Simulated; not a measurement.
The relaxed structure here is a generated cell of WS2: the first start was made by a random draw of sites in a space group, and the end was not matched to a known phase here, so it may be hypothetical. Known forms of WS2 include space group No. 194.

The end point of a relaxation of WS$_{2}$. Space group Pn-3m (No. 224), AFLOW prototype A2B_cP6_224_b_a (C3, as in Cu2O). Calculation: PBE (plane waves to 420 eV, PAW, scalar-relativistic).

```xyz
6
Lattice="5.1607 0.0000 0.0000 0.0000 5.1607 0.0000 0.0000 0.0000 5.1607" Properties=species:S:1:pos:R:3 pbc="T T T"
S      3.8705     1.2902     1.2902
S      3.8705     3.8705     3.8705
S      1.2902     3.8705     1.2902
S      1.2902     1.2902     3.8705
W      2.5803     2.5803     2.5803
W      0.0000     0.0000     0.0000
```

```yaml
volume_per_atom: 22.91 Å³
band_gap: no gap (metallic)
Density of states at the Fermi level: about 0.57 states/eV/atom (0.05 eV Fermi–Dirac broadening, 9×9×9 k-mesh)
shortest_distances: S–W 2.23 Å
k-mesh: 9×9×9
```

Band energies at high-symmetry points (eV from the Fermi level; labels of this space group; no spin-orbit coupling), from −5 eV up to 1.5 eV:

```json
[
 {"point": "Γ", "energies": "-2.20 -2.20 -2.20 -2.00 -2.00 -2.00 -1.29 -1.29 -0.99 -0.99 -0.99"},
 {"point": "X", "energies": "-4.46 -4.46 -4.21 -4.21 -2.58 -2.58 -2.36 -2.36 -0.45 -0.45 1.31 1.31 1.50 1.50"},
 {"point": "M", "energies": "-4.55 -4.55 -4.23 -4.23 -3.03 -3.03 -2.46 -2.46 -0.45 -0.45"},
 {"point": "R", "energies": "-4.62 -4.62 -4.62 -3.54 -3.54 -1.39 -1.39 -1.39 -1.21 -1.21 0.01 0.01 0.01"}
]
```

The final calculation was run without spin polarisation, so it does not test for magnetism.

The run could not lose the symmetry of its start: the end is stationary, and may be a saddle point rather than a minimum.
